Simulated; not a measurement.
B6P (space group R-3m)

```cif
data_B36P6
_chemical_formula_sum 'B36 P6'
_space_group_name_H-M_alt 'R-3m :H'
_space_group_IT_number 166
_space_group_name_Hall '-R 3 2"'
_cell_length_a 5.96958
_cell_length_b 5.96958
_cell_length_c 11.78886
_cell_angle_alpha 90.000
_cell_angle_beta 90.000
_cell_angle_gamma 120.000
loop_
_atom_site_label
_atom_site_type_symbol
_atom_site_symmetry_multiplicity
_atom_site_Wyckoff_symbol
_atom_site_fract_x
_atom_site_fract_y
_atom_site_fract_z
_atom_site_occupancy
B1 B 18 h 0.15543 0.31086 0.02839 1
B2 B 18 h 0.20865 0.10433 0.11757 1
P1 P 6 c 0.00000 0.00000 0.40506 1
```
(The calculation used a cell of 14 atoms; values per cell refer to that cell.)

E(V) scan at fixed shape, V₀ the volume above. The atoms relax within the cell's symmetry.

Level of theory: PBEsol (plane waves to 420 eV, PAW, scalar-relativistic). k mesh 6×6×6 (Γ-centred), Fermi-Dirac smearing 0.05 eV. Energies are smeared free energies. B6P was relaxed with its symmetry unable to fall. This structure of B6P comes from the Materials Project and wasn't matched to a measured cell, so whether it has been observed is unchecked. The zero of ΔE is the relaxed starting cell.

| V/V₀ | ΔE (meV/atom) |
|---|---|
| 0.900 | 65.6 |
| 0.917 | 44.3 |
| 0.933 | 27.6 |
| 0.950 | 15.1 |
| 0.967 | 6.5 |
| 0.983 | 1.6 |
| 1.000 | 0.0 |
| 1.017 | 1.5 |
| 1.033 | … |
| 1.050 | 12.9 |
| 1.067 | … |
| 1.083 | … |
| 1.100 | 47.9 |

Problem. What belongs in the gaps?

Solution. 
- 1.033, ΔE (meV/atom): 5.9
- 1.067, ΔE (meV/atom): 22.4
- 1.083, ΔE (meV/atom): 34.1

(A scan under strain: stresses follow from slopes of the energy per volume, elastic moduli from its curvatures.)
